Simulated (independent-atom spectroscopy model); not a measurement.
X-ray reflectivity of IrO₂ / Co / Al₂O₃

Model calculation of the specular X-ray reflectivity by Parratt recursion with Névot-Croce roughness and Henke factors; no beam divergence or background; θ is the grazing angle of incidence, not 2θ. Photon energy 17479.3 eV; layers from the top.

```csv
layer,density (g/cm³),thickness (nm),roughness of its top (nm)
IrO₂,10.25,45.3,0.73
Co,8.1,5.07,0.36
Al₂O₃,3.95,substrate,0.9
```

(θ (°), log₁₀ R): (0.060, -0.03), (0.070, -0.03), (0.080, -0.04), (0.090, -0.04), (0.100, -0.05), (0.110, -0.05), (0.120, -0.06), (0.130, -0.07), (0.140, -0.08), (0.150, -0.10), (0.160, -0.11), (0.170, -0.14), (0.180, -0.19), (0.190, -0.30), (0.200, -0.53), (0.210, -0.78), (0.220, -0.93), (0.230, -1.15), (0.240, -1.22), (0.250, -1.44), (0.260, -1.46), (0.270, -1.61), (0.280, -1.78), (0.290, -1.72), (0.300, -1.91), (0.310, -2.10), (0.320, -1.95), (0.330, -2.10), (0.340, -2.43), (0.350, -2.23), (0.360, -2.22), (0.370, -2.61), (0.380, -2.63), (0.390, -2.39), (0.400, -2.58), (0.410, -3.02), (0.420, -2.75), (0.430, -2.63), (0.440, -2.95), (0.450, -3.26), (0.460, -2.92), (0.470, -2.91), (0.480, -3.28), (0.490, -3.42), (0.500, -3.15), (0.510, -3.21), (0.520, -3.54), (0.530, -3.58), (0.540, -3.41), (0.550, -3.51), (0.560, -3.74), (0.570, -3.74), (0.580, -3.70), (0.590, -3.81), (0.600, -3.90), (0.610, -3.91), (0.620, -4.00), (0.630, -4.11), (0.640, -4.05), (0.650, -4.06)

The reflectivity stays below one half from 0.2° on. Away from its ends the grid shows 10 minima deeper than 0.02 in log₁₀ R, and log₁₀ R is -4.1 at 0.65°.
